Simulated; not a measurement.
# Generalised stacking fault in Ta$_{3}$Ru

The calculation used DFT r2SCAN, scalar-relativistic, plane waves, PAW. Settings: plane waves to 500 eV, k-mesh 10×10×4 (Γ-centred), Gaussian smearing 0.15 eV. Spin–orbit coupling is left out, which can shift energies with elements as heavy as these. No spin polarisation. Energies are free energies at this smearing, counted from the undisturbed cell; pressure is positive in compression.

The undisturbed cell (relaxed at this level; with this scan's settings it stands at 0.1 GPa; it needn't be the usual structure):

```
Ta Ru
1.0
    -3.21452   -3.21452    0.00000
     3.21452   -3.21452    0.00000
     0.00000    0.00000   12.85809
Ta Ru
12 4
Cartesian
  -1.6073 -1.6073 0.8036
  1.6073 -1.6073 4.0182
  -1.6073 -1.6073 7.2327
  1.6073 -1.6073 10.4472
  -1.6073 -1.6073 4.0182
  1.6073 -1.6073 7.2327
  -1.6073 -1.6073 10.4472
  1.6073 -1.6073 0.8036
  0.0000 0.0000 2.4109
  0.0000 -3.2145 5.6254
  0.0000 0.0000 8.8399
  0.0000 -3.2145 12.0545
  0.0000 -3.2145 2.4109
  0.0000 0.0000 5.6254
  0.0000 -3.2145 8.8399
  0.0000 0.0000 12.0545
```

The cut lies on the cell's a–b face, a (0 0 1) plane (indices in the standard cell, whose axes needn't be the Cartesian ones shown) of area 20.67 Å², between layers 1.61 Å apart. Vector c is tilted by f times 1·a − 1·b (length 6.429 Å) with the atoms' Cartesian places fixed: one unrelaxed fault a cell. The cell is metallic on the mesh throughout.

| f | γ (mJ/m²) | shear traction, the slope of γ along the slip (GPa) |
| --- | --- | --- |
| 0.0000 | 0 | 0.0 |
| 0.1667 | 3418 | 48.7 |
| 0.3333 | ? | ? |
| 0.5000 | -98 | 0.0 |

Question: Give the withheld values.

Answer: γ (mJ/m²) at f = 0.3333: 3349; shear traction, the slope of γ along the slip (GPa) at f = 0.3333: -50.0.

Cost: 4 runs of about 31 core-minutes in all, on Intel Xeon Platinum 8375C (Ice Lake) (shared hosts).